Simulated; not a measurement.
The energy that a pulse needs to warm a small volume, and the thermal time constant, scale with heat capacity per volume.

The reference row is SiO2 (P3₁21, hP9), which is α-quartz; the P3₂21 row is its mirror image, so the two should agree. A cube of 50 nm edge is warmed by 100 K from 300 K, with the heat capacity held at its 300 K value. All rows have a gap.

Methods, by column: C_V, highest phonon, zero-point energy, vibrational entropy: r²SCAN, harmonic phonons over the whole zone; volume per atom: r²SCAN, relaxed cell.

Started from generated or typed cells, with no claim that the phase is known: 6H-AlN. Runs started from generated or typed cells of the structure named: CdO. No claim is made that these are known or stable phases: ZnO (P4₂/mnm, tP8); Ga3AlN4 (P-43m, cP8). Over 15 meV/atom above the lowest phase of their formula at hand: ZnO (P4₂/mnm, tP8) (33 meV/atom, r²SCAN), 6H-AlN (17 meV/atom, r²SCAN). Spin–orbit coupling is left out unless named.

Working rules: share of the Dulong–Petit value = C_V/24.94; C per volume = C_V/(0.6022 V); energy = C per volume × edge³ × ΔT, with 1 nm³ = 10⁻²¹ cm³.

```csv
crystal,C_V at 300 K (J/(K·mol of atoms)),V (Å³/atom),highest phonon (cm⁻¹),zero-point energy (meV/atom),vibrational entropy at 300 K (J/(K·mol of atoms)),share of 3R (%),C per volume (J/(K·cm³)),energy (fJ)
"ZnO (P4₂/mnm, tP8)",20.0,12.34,606,59,22.7,80,2.691,34
"SiO2 (P3₂21, hP9)",14.7,12.62,1242,105,13.9,59,1.934,24
"Ga3AlN4 (P-43m, cP8)",16.9,11.13,792,84,14.5,___,___,___
6H-AlN,14.9,10.42,914,99,9.9,60,2.375,30
sapphire (α-Al2O3),15.7,8.50,906,93,10.3,63,3.067,38
RbAu (CsCl type),24.8,34.37,98,10,61.8,99,1.198,15
"SiO2 (P3₁21, hP9), reference",14.7,12.62,1242,105,13.8,59,1.934,24
CdO (rock salt),22.2,13.03,485,43,28.0,89,2.829,35
```

Question: Some entries are withheld; supply them.

Answer: 
- Ga3AlN4 (P-43m, cP8): share of 3R: 100 × 16.9/24.94 = 68 %; heat capacity per volume: 16.9/(0.6022 × 11.13) = 2.521 J/(K·cm³); energy: 2.521 × 50³ × 100 × 10⁻⁶ = 32 fJ.

In order of heat capacity per volume, lowest first: RbAu (1.198 ± 0.045), SiO2 (P3₂21, hP9) (1.934 ± 0.072) ≈ SiO2 (P3₁21, hP9) (1.934 ± 0.072), 6H-AlN (2.375 ± 0.089), Ga3AlN4 (P-43m, cP8) (2.521 ± 0.094), ZnO (P4₂/mnm, tP8) (2.691 ± 0.10) ≈ CdO (2.829 ± 0.11), sapphire (3.067 ± 0.11). The ± follows from allowances picked for this note (C_V 2 %, volume per atom 1 %, 3 % for the model), carried to first order and added in quadrature; ≈ joins neighbours closer than their two ± added in quadrature. Only RbAu clearly needs less energy than the reference for the same volume and warming.

Constant-volume harmonic values; C_P is higher, by little in stiff crystals and by several percent in soft ones. Where several phases of a formula are at hand, those over 0.1 eV/atom above the lowest were not drawn (by r²SCAN where it compared them, else by the largest value; a layered or molecular lowest phase counts only with a dispersion term); other phases could lie lower still. The rows are a sample and no shortlist: familiar crystals first, some related and some not, whatever their agreement with measurement; tables with many equal figures were not kept. Limits of the draw: crystals with a gap; no unfamiliar magnets, and cubic perovskites only if shown or known to be stable. As a rule kept out of such tables: 4f compounds, open-shell compounds run without a Hubbard term, cells found unstable in the tests at hand, cells close to a higher symmetry, and runs set to a pressure or over 12 % in volume from the crystal's fullest run.
